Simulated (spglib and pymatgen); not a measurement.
RuSe2 in Pa-3

Space group Pa-3 (No. 205); a = b = c = 5.9716 Å, α = β = γ = 90.00°

```tsv
atom	site	symmetry	x	y	z
Ru	4a	.-3.	0.0000	0.0000	0.0000
Se	8c	.3.	0.3806	0.3806	0.3806
```

Describe the stacking of atomic layers parallel to (001) and the surface mesh of an ideal cut.

Surface mesh 5.972 Å × 5.972 Å, angle 90.0°, area 35.66 Å². The stacking repeats (up to a lateral shift) every 5.972 Å. Layers (atoms within 0.1 Å grouped), per mesh:

```json
[
 {"layer": "1", "height (Å)": "0.00", "atoms": "Se2", "gap to next (Å)": "0.71"},
 {"layer": "2", "height (Å)": "0.71", "atoms": "Ru2", "gap to next (Å)": "0.71"},
 {"layer": "3", "height (Å)": "1.43", "atoms": "Se2", "gap to next (Å)": "1.56"},
 {"layer": "4", "height (Å)": "2.99", "atoms": "Se2", "gap to next (Å)": "0.71"},
 {"layer": "5", "height (Å)": "3.70", "atoms": "Ru2", "gap to next (Å)": "0.71"},
 {"layer": "6", "height (Å)": "4.41", "atoms": "Se2", "gap to next (Å)": "1.56"}
]
```

Structure: Materials Project mp-1922, relaxed with DFT. (spglib and pymatgen; tolerance 0.01 Å.)
